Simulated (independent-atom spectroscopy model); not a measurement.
Simulated for a thin specimen: atoms × partial cross section (first Born approximation, Dirac-Hartree-Slater continuum), single scattering, no white lines or giant resonances. Listed are K, p, d and f edges from 35 to 3200 eV; where a pair is split by more than 0.35 of the window only the lower edge is given, and overlap of windows is ignored. Conditions: 300 keV beam, collection semi-angle 50 mrad, window 100 eV.

Problem. Which composition gives this spectrum?

```
edge (eV)  relative intensity
       49               100.0
      188                 6.7
      532                 2.6
     1303                0.17
```

In this model the signal per atom, relative to the largest, is 1.00 for the peak at 49, 0.0667 for the peak at 188, 0.0106 for the peak at 532.

A. Mg₂BO₄
B. Mg₃B₂O₆
C. Mg₂B₂O₃
D. Mg₂B₂O₅

Solution. D. Assignments: 49 Mg L2,3, 188 B K, 532 O K, 1303 Mg K. Intensity over signal per atom gives Mg 100.0/1.00 ≈ 100, B 6.7/0.0667 ≈ 100, O 2.6/0.0106 ≈ 250, in the ratio 2 : 2 : 5.
